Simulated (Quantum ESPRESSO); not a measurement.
## Kohn-Sham bands of ZrS (P4/nmm)

```xyz
4
Lattice="3.5877 0.0000 0.0000 0.0000 3.5877 0.0000 0.0000 0.0000 5.5991" Properties=species:S:1:pos:R:3 pbc="T T T"
Zr     0.0000     1.7939    -1.0254
Zr     1.7939     0.0000     1.0254
S      0.0000     1.7939     1.6905
S      1.7939     0.0000    -1.6905
```

Structure: Materials Project mp-7859, symmetrised, not relaxed again. COD (Crystallography Open Database) has the formula in 2 space groups, this one among them (matched by group alone). Computed values, not measurements, from PBEsol: Quantum ESPRESSO (norm-conserving PseudoDojo potentials, cutoff 53 Ry, no spin polarisation, no spin-orbit coupling) on a Γ-centred 8×8×6 mesh, then Wannier90. Density: 8×8×6 mesh, cold smearing 0.01 Ry.

### Question
List the Kohn-Sham levels between −8 and 3.0 eV relative to the Fermi level at the high-symmetry points, as a band run of pw.x on that density gives them (levels within 2 meV counted together).

### Answer
| point | k (reciprocal lattice) | levels (eV) |
|---|---|---|
| Γ | 0.000 0.000 0.000 | -6.38, -4.03 (×2), -3.52, -3.21, -3.12 (×2), -1.01, -0.14 (×2), 0.07, 0.76, 1.48, 1.48, 1.84 |
| X | 0.000 0.500 0.000 | -6.79 (×2), -4.99 (×2), -4.91 (×2), 0.07 (×2), 0.58 (×2), 0.94 (×2), 2.24 (×2) |
| M | 0.500 0.500 0.000 | -6.20 (×2), -4.56 (×2), -4.45 (×2), -2.31 (×2), 1.35 (×2), 2.84 (×2) |
| Z | 0.000 0.000 0.500 | -6.95, -5.02, -4.36 (×2), -2.92, -2.83 (×2), -1.58, 0.20 (×2), 0.22, 1.26, 1.64 |
| R | 0.000 0.500 0.500 | -7.40 (×2), -5.10 (×2), -4.97 (×2), -0.10 (×2), 1.56 (×2), 1.79 (×2) |
| A | 0.500 0.500 0.500 | -6.41 (×2), -5.55 (×2), -4.41 (×2), -1.81 (×2), 2.46 (×2) |
